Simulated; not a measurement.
Cu:
```
Cu
1.0
    0.00000     1.78948     1.78948
    1.78948     0.00000     1.78948
    1.78948     1.78948     0.00000
Cu
1
Direct
  0.00000   0.00000   0.00000
```

Relaxed with r²SCAN. Special points in fractions of this cell's reciprocal vectors: Γ (0.000, 0.000, 0.000); X (0.500, 0.000, 0.500); U (0.625, 0.250, 0.625); K (0.375, 0.375, 0.750); L (0.500, 0.500, 0.500); W (0.500, 0.250, 0.750).

List the band energies nearest the Fermi level at these points for r²SCAN in a plane-wave PAW code.

In eV from the Fermi level; about four levels below and three above (degenerate sets whole), none deeper than 8.9 eV; … stands for higher levels left out; points with the same levels are listed once.

| k | below | above |
|---|---|---|
| Γ | -3.18 -3.18 -3.18 -2.32 -2.32 | … |
| X | -4.71 -1.73 -1.53 -1.53 | 1.55 … |
| U | -4.34 -2.92 -2.18 -1.74 | 4.60 … |
| L | -3.23 -3.23 -1.69 -1.69 -1.15 | … |
| W | -3.75 -3.75 -2.36 -1.53 | … |

Space group Fm-3m (fcc (Cu type)). The cell was relaxed with r²SCAN under the symmetry of its start. No spin polarisation was allowed.

Potentials: the earlier of the program's two PAW sets.
